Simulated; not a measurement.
Question: Formation energy from PBE minus that from r²SCAN (eV/atom), each on its own relaxed cell (plane waves, PAW; no spin–orbit coupling, no Hubbard U), over 105 phases of the class «rare-earth compounds»: what sign and size do you expect?

Answer: Mean 0.12 eV/atom, median 0.08 eV/atom, mean absolute 0.12 eV/atom; eight in ten lie between 0.02 and 0.26 eV/atom, and 94 % are above zero.

Some cases that may be named, with their rank among the 105 from the lowest: LaB6, Pm-3m (La on 1a, B on 6f) 0.07 eV/atom (rank 41); La2TaReN6, Fm-3m (La on 8c, Ta on 4b, Re on 4a, N on 24e) 0.22 eV/atom (rank 82); CeO2, fluorite 0.28 eV/atom (rank 98); La2O3, La2O3 or Ni2Al3 type 0.28 eV/atom (rank 99).

The phases are those computed here (of each formula those with measured values and the lowest at some level), not a balanced benchmark, and neither functional is the truth. Pairs that end in unlike spin orders or unlike minima (c/a over 6 % apart, 30 % for weakly bound crystals), magnets with 4f shells, solids of gases and phases set aside for tests are left out.

1 of the phases carry moments, in the orders computed and without U. 6 hold 4f electrons in the valence, where a lower state may exist. 4 are weakly bound layers, chains or molecules. 1 relaxed far from the usual cell at some level.

With the 4f shell in the valence, where a lower state may exist: CeO2, fluorite. Typed or built starts, not in the databases checked: La2TaReN6, Fm-3m (La on 8c, Ta on 4b, Re on 4a, N on 24e). Began spin-polarised and lost the moments: La2TaReN6, Fm-3m (La on 8c, Ta on 4b, Re on 4a, N on 24e) with PBE; La2TaReN6, Fm-3m (La on 8c, Ta on 4b, Re on 4a, N on 24e) with r²SCAN; CeO2, fluorite with PBE; CeO2, fluorite with r²SCAN. All cells were relaxed under the symmetry of their starts (and spin orders); stability against distortions was not tested throughout. No Hubbard U is applied. Spin–orbit coupling is left out wherever it is not named.

Potentials: the later of the program's two PAW sets.

The program is a plane-wave DFT code.

Formation energies count from the lowest solids of the elements computed at the same level, not from gases.
